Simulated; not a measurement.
InPH4O6 — quadrupolar parameters

The cell is a diffraction structure from the COD whose atoms were relaxed with PBE, the cell held.

Space group P2_1/c (No. 14); a = 5.4508, b = 10.2229, c = 10.2997 Å, β = 120.44°.

```
site  Wyckoff  site symmetry       x       y       z
  In       4e              1  0.8843  0.6734  0.2936
  H5       4e              1  0.0953  0.4612  0.2522
  H9       4e              1  0.3753  0.5479  0.3019
 H13       4e              1  0.6283  0.6553  0.9770
 H17       4e              1  0.4055  0.6820  0.0307
   P       4e              1  0.2701  0.8563  0.1761
 O25       4e              1  0.0599  0.8371  0.2345
 O29       4e              1  0.1665  0.7820  0.0251
 O33       4e              1  0.5663  0.8009  0.2945
 O37       4e              1  0.2929  0.0054  0.1531
 O41       4e              1  0.1637  0.5524  0.2518
 O45       4e              1  0.5853  0.6341  0.0574
```

One atom of each set is listed.

Method: Kohn–Sham DFT, r2SCAN, plane waves and PAW, scalar-relativistic, 500 eV cutoff, Γ-centred 5×3×3 k-points, Fermi–Dirac smearing 0.02 eV.

V_zz is the principal component of the electric field gradient with the largest magnitude, η = (V_xx − V_yy)/V_zz and C_Q = eQV_zz/h. ν_Q = 3|C_Q|/[2I(2I − 1)].

¹¹³In: I = 9/2, Q = 761.0 mb; H-2: I = 1, Q = 2.858 mb; ¹⁷O: I = 5/2, Q = -25.58 mb. Q values from Pyykkö, Mol. Phys. 116, 1328 (2018).

```csv
site,atoms,first shell,C_Q (MHz),η,ν_Q (MHz)
In,4,6 O at 2.13–2.17 Å,-48.6,0.54,2.03
H5,4,1 O at 1.01 Å; also 1 O at 1.57 Å,0.177,0.19,0.265
H9,4,1 O at 1.00 Å; also 1 O at 1.68 Å,0.198,0.14,0.297
H13,4,1 O at 0.99 Å; also 1 O at 1.79 Å,0.214,0.11,0.322
H17,4,1 O at 1.00 Å; also 1 O at 1.63 Å,0.187,0.17,0.281
O25,4,"1 P at 1.55 Å, 1 In at 2.16 Å; also 1 H at 1.57 Å",-6.48,0.40,0.973
O29,4,"1 P at 1.56 Å, 1 In at 2.13 Å; also 1 H at 1.63 Å",-6.39,0.42,0.958
O33,4,"1 P at 1.56 Å, 1 In at 2.17 Å; also 1 H at 1.79 Å",-6.40,0.39,0.960
O37,4,"1 P at 1.56 Å, 1 In at 2.17 Å; also 1 H at 1.68 Å",-6.28,0.51,0.942
O41,4,"2 H at 1.00–1.01 Å, 1 In at 2.17 Å",7.60,0.64,1.14
O45,4,"2 H at 0.99–1.00 Å, 1 In at 2.17 Å",8.04,0.64,1.21
```

At H5, H9, H13 and H17 V_zz points along its bond to O (within 3°) in each case. At O25, O29, O33 and O37 V_zz points along the shorter of its two bonds, to P (within 10°) in each case. 

P has no stable isotope with a ground-state quadrupole moment in the table, so these sites are left out.

The largest force is 0.5 eV/Å, so the atoms aren't at the calculated equilibrium and relaxing them would move these values. Without spin–orbit coupling (the program notes it for In) the gradients can shift by some per cent, and by up to a factor of two, as the program warns. The lattice is static: at room temperature water may turn and average the couplings of its hydrogen. The database positions were far from equilibrium, so the relaxed structure may not be the compound's real one.

Hardware: 4 threads of Intel Xeon 6975P-C (Granite Rapids) (x86_64; 16 cores open to the job, memory cap 8.0 GiB, no GPU), a shared host with a load of 0.3 a core. Wall time 45 s, CPU time 2.6 min, peak memory 3.9 GiB.
